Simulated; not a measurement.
Consider the following.

MgO:
```
MgO
1.0
    0.00000     2.09705     2.09705
    2.09705     0.00000     2.09705
    2.09705     2.09705     0.00000
Mg O
1 1
Direct
  0.50000   0.50000   0.50000
  0.00000   0.00000   0.00000
```

This is the r²SCAN+D4-relaxed structure.

### Question
All from the unnamed program at the r²SCAN+D4 level (PAW), unless another level is named. Give the Bader charges.

### Answer
Mg +1.74, O -1.74 e.

Space group Fm-3m (rock salt). The cell was relaxed with r²SCAN+D4 under the symmetry of its start. The volume moved by -41 % from the start of the relaxation.

Potentials: the later of the program's two PAW sets.
